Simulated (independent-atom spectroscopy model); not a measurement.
Simulated characterisation of Pr₂B₃Cl

Density 5.76 g/cm³ (from a cell in the Crystallography Open Database); formula mass 350 g/mol; mass fractions Pr 80.6 %, B 9.3 %, Cl 10.1 %.

**Electron-excited X-ray lines.** Line intensities are computed for a thin foil, without absorption or detector efficiency. Only a fixed set of main lines is modelled (Kα, Kβ; from Sc Lℓ, Lη, Lα, Lβ1-4,6,15, Lγ1-3; from Gd Mα and Mβ, which are rough), and Siegbahn partners within 80 eV are merged at their weighted mean. Lines under 0.5 % are left out.

Conditions: 120 keV beam, spectrum up to 20 keV.

| energy (keV) | assignment | relative intensity |
| --- | --- | --- |
| 0.183 | B Kα1,2 | 52.0 |
| 2.622 | Cl Kα1,2 | 52.7 |
| 2.816 | Cl Kβ1,3 | 4.3 |
| 4.453 | Pr Lℓ | 4.0 |
| 4.929 | Pr Lη | 1.2 |
| 5.031 | Pr Lα1,2 | 100.0 |
| 5.489 | Pr Lβ1 | 43.9 |
| 5.497 | Pr Lβ4 | 6.6 |
| 5.593 | Pr Lβ3 | 10.0 |
| 5.660 | Pr Lβ6 | 0.90 |
| 5.851 | Pr Lβ2,15 | 16.4 |
| 6.327 | Pr Lγ1 | 7.4 |
| 6.610 | Pr Lγ2,3 | 3.9 |

**Electron mean free paths.** Calculated: TPP-2M for λ, Dirac partial waves of free atoms for elastic scattering, and the effective attenuation length L = λ(1 − 0.738 ω), ω being the single-scattering albedo. The TPP-2M gap parameter is set to 0, which shortens the paths if the solid is an insulator. Both formulas are extrapolated above 2 keV.

TPP-2M valence count per formula unit: 34; free-electron plasmon energy 21.6 eV.

```tsv
energy (eV)	inelastic λ (nm)	elastic (nm)	transport (nm)	albedo	attenuation length (nm)
100	0.495	0.262	1.07	0.315	0.380
264	0.765	0.459	1.93	0.284	0.605
300	0.827	0.492	2.08	0.284	0.654
1000	1.92	0.966	6.43	0.229	1.59
1400	2.48	1.18	9.61	0.205	2.10
3000	4.55	1.89	25.9	0.150	4.05
3340	4.97	2.03	30.1	0.142	4.45
10000	12.4	4.15	148	0.077	11.7
```

**X-ray fluorescence.** Calculated with the Sherman equation for a thick sample under monochromatic light: primary fluorescence only, ideal detector. Only a fixed set of main lines is modelled (Kα, Kβ; from Sc Lℓ, Lη, Lα, Lβ1-4,6,15, Lγ1-3; from Gd Mα and Mβ, which are rough), and Siegbahn partners within 80 eV are merged at their weighted mean. Lines under 1 keV or 0.3 % are left out.

Conditions: 59.54 keV photons, incidence 30°, take-off 60° from the surface.

```tsv
energy (keV)	assignment	relative intensity	depth (μm)
5.031	Pr Lα1,2	0.96	5.3
5.489	Pr Lβ1	0.63	6.5
35.550	Pr Kα2	54.2	73
36.026	Pr Kα1	100.0	74
40.653	Pr Kβ3	11.1	80
40.748	Pr Kβ1	21.6	80
41.767	Pr Kβ2	7.3	82
```

The depth is the 1/e sampling depth of each line in this geometry.
